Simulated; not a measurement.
InP3 and its competing phases

Computed with DFT PBE, scalar-relativistic, plane waves, PAW. Settings: cutoff 420 eV, Γ-centred meshes spaced at most about 0.3 Å⁻¹, and about 0.25 Å⁻¹ or finer for metals (2π included), Gaussian smearing. No spin polarisation.

Energies over the elements count from the elements' standard structures at the same level, with no fitted energy shifts. The references include black phosphorus.

Temperature and zero-point effects are left out. The reference form of P is held partly by dispersion forces, which this level lacks.

The competitors are the elements and 2 reference phases of this chemical system (from databases or known types: InP, InP3), relaxed at the same level; other known phases may be missing.

The candidate was reached from: random cell.

Space group Im-3m (No. 229). a = 5.285 Å, b = 5.285 Å, c = 5.285 Å, α = 90.00°, β = 90.00°, γ = 90.00°
```csv
atom,site,symmetry,x,y,z
In,2a,m-3m,0.0000,0.0000,0.0000
P,6b,4/mm.m,0.5000,0.0000,0.0000
```

Task: Is it stable, and against what?

Result: Not stable. Its formation energy is 0.210 eV/atom. The lowest competing mixture at this composition is this:

```tsv
phase	space group	source	share of atoms	ΔE_f (eV/atom)
P	-	element	0.5000	-0.0005
InP	F-43m (No. 216)	Materials Project	0.5000	-0.245
```

The lowest database cell of P (-0.0005) lies slightly below the reference, hence the non-zero entry.

The mixture lies at -0.123 eV/atom, and the candidate lies 0.33 eV/atom above it. The candidate matches no cell in the subsets of the Crystallography Open Database and the Materials Project at hand. A phase this far over the hull is unlikely to be made. The Crystallography Open Database lists this formula in another space group (No. 166).
